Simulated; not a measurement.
CaO:
Space group P6₃/mmc (No. 194); a = b = 3.984 Å, c = 4.771 Å, α = β = 90.00°, γ = 120.00°

| atom | site | symmetry | x | y | z |
|---|---|---|---|---|---|
| Ca | 2d | -6m2 | 0.6667 | 0.3333 | 0.2500 |
| O | 2c | -6m2 | 0.3333 | 0.6667 | 0.2500 |

Relaxed at zero pressure with the unnamed program at the HSE06 level (PAW).

Q: The volume is lowered by 9 % and shape and atoms relax at that volume. What pressure results, and how do the axes share the change?

A: 10.6 GPa; a -3.3 %, b -3.3 %, c -2.7 %; the energy rises by 45 meV/atom.

Q: The gap sampled on the k-mesh is 4.57 eV before. And after?

A: 4.97 eV.

Q: Give the new structure.

A: 
Space group P6₃/mmc (No. 194); a = b = 3.8527 Å, c = 4.6427 Å, α = β = 90.00°, γ = 120.00°

```csv
atom,site,symmetry,x,y,z
Ca,2d,-6m2,0.6667,0.3333,0.2500
O,2c,-6m2,0.3333,0.6667,0.2500
```

The phase is kept; no other phase was compared at this pressure.

Space group P6_3/mmc. The first step of the workflow began from a Materials Project structure, measured or hypothetical; the Crystallography Open Database copy checked does not list it. It is not the phase usual at ambient conditions (space group No. 225). The cell was relaxed with HSE06 under the symmetry of its start; its stability against distortions is not shown here.

Potentials: the later of the program's two PAW sets.
